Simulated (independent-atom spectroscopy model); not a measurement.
**K₂ZnCl₄: ion backscattering**

Material: K₂ZnCl₄, density 2.366 g/cm³ (from a DFT-relaxed cell). Simulated ion backscattering from a thin film (Rutherford cross sections with L'Ecuyer screening, mean atomic weights, no energy loss or resonances); ideal resolution, and atoms about as light as the ion give no peak.

Conditions: 2 MeV ⁴He ions, scattering angle 160°.

```
energy (keV)  assignment  relative intensity  kinematic factor  cross section (b/sr)
        1288          Cl               100.0            0.6441                 0.388
        1343           K                62.7            0.6713                 0.486
        1577          Zn                79.0            0.7884                  1.23
```

Q: How do the shares of the listed intensity compare with the atomic fractions?

A: Cl: 41.4 % of the intensity, 57.1 % of the atoms; Zn: 32.7 % of the intensity, 14.3 % of the atoms; K: 25.9 % of the intensity, 28.6 % of the atoms. The Rutherford cross section grows roughly as Z².
